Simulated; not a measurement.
TiCu:
```cif
data_Cu2Ti2
_chemical_formula_sum 'Ti2 Cu2'
_space_group_name_H-M_alt 'P4/nmm :1'
_space_group_IT_number 129
_space_group_name_Hall 'P 4ab 2ab -1ab'
_cell_length_a 3.10114
_cell_length_b 3.10114
_cell_length_c 5.86555
_cell_angle_alpha 90.000
_cell_angle_beta 90.000
_cell_angle_gamma 90.000
loop_
_space_group_symop_operation_xyz
  'x, y, z'
  '-y+1/2, x+1/2, z'
  '-x, -y, z'
  'y+1/2, -x+1/2, z'
  'x+1/2, -y+1/2, -z'
  '-y, -x, -z'
  '-x+1/2, y+1/2, -z'
  'y, x, -z'
  '-x+1/2, -y+1/2, -z'
  'y, -x, -z'
  'x+1/2, y+1/2, -z'
  '-y, x, -z'
  '-x, y, z'
  'y+1/2, x+1/2, z'
  'x, -y, z'
  '-y+1/2, -x+1/2, z'
loop_
_atom_site_label
_atom_site_type_symbol
_atom_site_symmetry_multiplicity
_atom_site_Wyckoff_symbol
_atom_site_fract_x
_atom_site_fract_y
_atom_site_fract_z
_atom_site_occupancy
Ti1 Ti 2 c 0.00000 0.50000 0.35417 1
Cu1 Cu 2 c 0.50000 0.00000 0.10936 1
```

This is the r²SCAN-relaxed structure.

### Question
All from plane-wave PAW r²SCAN, unless another level is named. Give the formation energy from the elements (no fitted shifts).

### Answer
-0.14 eV/atom.

### Question
Give the density of states at the Fermi level.

### Answer
0.59 states/eV per atom (mean over ±0.08 eV).

The workflow started from a Materials Project entry (that database holds measured and hypothetical structures alike); the Crystallography Open Database files this formula in space group No. 129, but the cells were not matched. Its standing as an ambient phase is unchecked. The r²SCAN relaxation kept the symmetry of its start; its stability against distortions is not shown here. The run is not spin-polarised. The references are the lowest solids computed at this level, not always the standard phases.

Potentials: the later of the program's two PAW sets.
